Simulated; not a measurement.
## Is this Hf3SiO8 stable against decomposition?

The calculation used DFT PBE, scalar-relativistic, plane waves, PAW. Settings: cutoff 420 eV, Γ-centred meshes spaced at most about 0.3 Å⁻¹ (2π included), Gaussian smearing. No spin polarisation.

Energies over the elements count from the elements' standard structures at the same level (O₂ as a molecule), with no fitted energy shifts.

These are static total energies at zero pressure. These runs have no spin–orbit coupling, which can matter for Hf.

The competitors are the elements and 10 reference phases of this chemical system (from databases or known types, among them Hf2Si, Hf3Si2, Hf5Si3, HfO2, HfSi, HfSi2, HfSiO4, Si3O), relaxed at the same level; some compounds that the Crystallography Open Database lists (SiO3) aren't among them, so the margin is a lower bound.

The candidate was reached from: Hf and Si ordered on rutile sites.

```cif
data_structure
_symmetry_space_group_name_H-M 'Cmmm'
_symmetry_Int_Tables_number 65
_cell_length_a 6.6599
_cell_length_b 6.6754
_cell_length_c 6.2381
_cell_angle_alpha 90.000
_cell_angle_beta 90.000
_cell_angle_gamma 90.000
_cell_volume 277.33
loop_
_atom_site_label
_atom_site_type_symbol
_atom_site_symmetry_multiplicity
_atom_site_Wyckoff_symbol
_atom_site_fract_x
_atom_site_fract_y
_atom_site_fract_z
_atom_site_occupancy
Hf1 Hf 4 k 0.00000 0.00000 0.76048 1
Hf2 Hf 2 c 0.50000 0.00000 0.50000 1
Si1 Si 2 b 0.50000 0.00000 0.00000 1
O1 O 4 i 0.50000 0.71904 0.00000 1
O2 O 4 j 0.50000 0.69289 0.50000 1
O3 O 8 o 0.68376 0.00000 0.78003 1
```

The lowest competing mixture at this composition:

| phase | space group | source | share of atoms | ΔE_f (eV/atom) |
| --- | --- | --- | --- | --- |
| HfO2 | P2_1/c (No. 14) | Materials Project | 0.5000 | -3.461 |
| HfSiO4 | I4_1/amd (No. 141) | COD | 0.5000 | -3.138 |

Q: What are the hull's energy here, the candidate's formation energy and its margin?

A: The hull lies at -3.300 eV/atom, the weighted sum of the last column. The candidate has -3.122 eV/atom, which is at least 178 meV/atom above it (177 meV/atom from unrounded values). The candidate matches no cell in the subsets of the Crystallography Open Database and the Materials Project at hand. Whether it is a true minimum wasn't tested by phonons.
